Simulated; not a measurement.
**Data sheet: Te (DFT)**

Te:
```
CELL_PARAMETERS angstrom
      3.14964     0.00000     0.00000
      0.00000     3.14964     0.00000
      0.00000     0.00000     3.14964
ATOMIC_POSITIONS crystal
  Te 0.00000 0.00000 0.00000
```

Space group Pm-3m (No. 221), simple cubic; conventional cell a = b = c = 3.1496 Å, α = β = γ = 90.00°.

Method: plane-wave PAW PBEsol. Structure relaxed to zero pressure with the same functional. Other levels are named where they apply.

### Cell and energy

| Item | Value |
|---|---|
| Volume per atom | 31.25 Å³ |
| Density | 6.78 g/cm³ |

### Electronic structure

| Property | Result |
|---|---|
| Electronic character | metallic (no gap) |
| Density of states at the Fermi level | 0.57 states/eV per atom (mean over ±0.08 eV) |
| Gap with spin–orbit coupling | none (metallic) |

### Mechanics

| Item | Result |
|---|---|
| Bulk modulus (Birch–Murnaghan fit) | 58.6 GPa |
| Pressure derivative B′ | 4.7 |
| Elastic constants (relaxed ions, GPa) | C11 = 107, C12 = 33.9, C44 = 1.4 |
| Mechanical stability | marginal (the smallest eigenvalue of C is near zero) |

The start of the workflow was typed in or built on a structure type; neither database checked (COD, Materials Project) lists it. It is not the phase usual at ambient conditions (space group No. 152). The cell was relaxed with PBEsol under the symmetry of its start; its stability against distortions is not shown here. As this level gives no gap, shear constants depend on the k-mesh and smearing (Fermi–Dirac, 0.1 eV here). Scalar-relativistic: spin–orbit coupling is off unless named, which matters more the heavier the elements.

Potentials: the earlier of the program's two PAW sets. The files were generated under PBE; for other functionals the program regenerates the frozen cores, and for LDA and PBEsol the local potential too.
